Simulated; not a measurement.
Ga:
```cif
data_Ga2
_chemical_formula_sum 'Ga2'
_space_group_name_H-M_alt 'P21/m'
_space_group_IT_number 11
_space_group_name_Hall '-P 2yb'
_cell_length_a 2.70062
_cell_length_b 3.25944
_cell_length_c 4.15164
_cell_angle_alpha 90.000
_cell_angle_beta 108.852
_cell_angle_gamma 90.000
loop_
_atom_site_label
_atom_site_type_symbol
_atom_site_symmetry_multiplicity
_atom_site_Wyckoff_symbol
_atom_site_fract_x
_atom_site_fract_y
_atom_site_fract_z
_atom_site_occupancy
Ga1 Ga 2 e 0.86176 0.25000 0.23280 1
```

This is the LDA-relaxed structure.

### Question
All from DFT-LDA with PAW potentials, unless another level is named. Predict the highest zone-centre frequency.

### Answer
196 cm⁻¹.

### Question
And the bulk modulus (Birch–Murnaghan fit)?

### Answer
65.9 GPa.

Space group P2_1/m. The workflow started from a Materials Project entry (that database holds measured and hypothetical structures alike); the Crystallography Open Database files this formula in space group No. 63, but the cells were not matched. It is not the phase usual at ambient conditions (space group No. 64). The cell lies within 0.08 Å of space group Cmcm, so the lower symmetry may be a remainder of the relaxation. The cell was relaxed with LDA under the symmetry of its start; of distortions, only those at the zone centre were tested. As this level gives no gap, phonon frequencies hold no LO–TO term and depend on the k-mesh and smearing (Fermi–Dirac, 0.1 eV here).

Potentials: the later of the program's two PAW sets.
